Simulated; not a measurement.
K$_{2}$S:
```yaml
crystal:
  lattice:
    - [0.00000, 3.70313, 3.70313]
    - [3.70313, 0.00000, 3.70313]
    - [3.70313, 3.70313, 0.00000]
  atoms:
    - { symbol: K, position: [0.25000, 0.25000, 0.25000] }
    - { symbol: K, position: [0.75000, 0.75000, 0.75000] }
    - { symbol: S, position: [0.00000, 0.00000, 0.00000] }
```

x, y and z are the axes in which the lattice vectors are written.

Q: Give the high-frequency dielectric tensor and the Born effective charge tensors of the independent atoms from DFPT, r²SCAN in a plane-wave PAW code.

A: 
ε∞:
```
2.91  0.00  0.00
0.00  2.91  0.00
0.00  0.00  2.91
```
Z* of atom 1 (K), rows: field, columns: displacement, in e:
```
0.97  0.00  0.00
0.00  0.97  0.00
0.00  0.00  0.97
```
Z* of atom 3 (S), rows: field, columns: displacement, in e:
```
-1.93   0.00   0.00
 0.00  -1.93   0.00
 0.00   0.00  -1.93
```

Static charges for comparison (Bader): K1 +0.78, S3 -1.56 e. Born charges measure polarisation by displacement and can exceed these by far.

Space group Fm-3m (anti-fluorite). The r²SCAN relaxation kept the symmetry of its start.

Potentials: the later of the program's two PAW sets.
